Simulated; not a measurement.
Input:

SrF2:
```
SrF2
1.0
    0.00000     2.90530     2.90530
    2.90530     0.00000     2.90530
    2.90530     2.90530     0.00000
Sr F
1 2
Direct
  0.00000   0.00000   0.00000
  0.25000   0.25000   0.25000
  0.75000   0.75000   0.75000
```

This is the HSE06-relaxed structure.

Question: All from HSE06 (plane waves, PAW), unless another level is named. Estimate the smallest direct gap on the standard path.

Answer: 9.06 eV.

Question: Give the band gap.

Answer: 8.96 eV (indirect).

Question: And the valence-band maximum?

Answer: at X.

Question: Predict the conduction-band minimum.

Answer: at Γ.

Space group Fm-3m (fluorite). Symmetry was held in the HSE06 relaxation. The hybrid was solved on a coarse mesh, the path and, where they were found, the r²SCAN edge points; its band edges are the extreme levels among these. Spin–orbit coupling is left out wherever it is not named.

Potentials: the later of the program's two PAW sets.
